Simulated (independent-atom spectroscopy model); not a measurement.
Calculated: specular X-ray reflectivity by Parratt recursion with Névot-Croce roughness and Henke factors; no beam divergence or background; θ is the grazing angle of incidence, not 2θ. Photon energy 6930.3 eV (λ = 1.7890 Å).

**Question.** A film of C lies on MgO (density 3.58 g/cm³, roughness 0.98 nm). What thickness, density and surface roughness give this curve?

(θ (°), log₁₀ R): (0.090, 0.00), (0.130, 0.00), (0.170, 0.00), (0.210, 0.00), (0.250, -0.01), (0.290, -0.06), (0.330, -0.56), (0.370, -2.51), (0.410, -1.51), (0.450, -1.60), (0.490, -2.32), (0.530, -3.31), (0.570, -2.33), (0.610, -2.34), (0.650, -2.88), (0.690, -4.09), (0.730, -3.03), (0.770, -2.88), (0.810, -3.21), (0.850, -4.19), (0.890, -3.75), (0.930, -3.39), (0.970, -3.52), (1.010, -4.12), (1.050, -4.49), (1.090, -3.93), (1.130, -3.87), (1.170, -4.21), (1.210, -4.88), (1.250, -4.53), (1.290, -4.29), (1.330, -4.42), (1.370, -4.91), (1.410, -5.11), (1.450, -4.77), (1.490, -4.73), (1.530, -5.01), (1.570, -5.44), (1.610, -5.28), (1.650, -5.12)

**Answer.** The curve was made with thickness 28 nm, density 2.09 g/cm³ and roughness 0.67 nm. In a fit the fringe spacing fixes the thickness, the fringe contrast the density (the film is lighter than the substrate, whose critical angle can dominate), and the decay at high angle the roughness. Three successive clear minima on this grid, from 1.21° to 1.57°, give λ/(2Δsin θ) ≈ 28 nm without a refraction correction.
